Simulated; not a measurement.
A starting guess for LiCl:

```yaml
crystal:
  lattice:
    - [0.00000, 2.56477, 2.56477]
    - [2.56477, 0.00000, 2.56477]
    - [2.56477, 2.56477, 0.00000]
  atoms:
    - { symbol: Li, position: [0.00000, 0.00000, 0.00000] }
    - { symbol: Cl, position: [0.50000, 0.50000, 0.50000] }
```

What pressure does DFT-PBE with PAW potentials find here?

0.4 GPa.

Cell and atoms are relaxed under the start's symmetry. What changes?

The volume grows by 1.2 % and the energy changes by 0 meV/atom; space group Fm-3m. Structure at the end of this first relaxation, on an 8×8×8 k-mesh:
```yaml
crystal:
  lattice:
    - [0.00000, 2.57514, 2.57514]
    - [2.57514, 0.00000, 2.57514]
    - [2.57514, 2.57514, 0.00000]
  atoms:
    - { symbol: Li, position: [0.00000, 0.00000, 0.00000] }
    - { symbol: Cl, position: [0.50000, 0.50000, 0.50000] }
```

Symmetry was held in the PBE relaxation.

Potentials: the later of the program's two PAW sets.
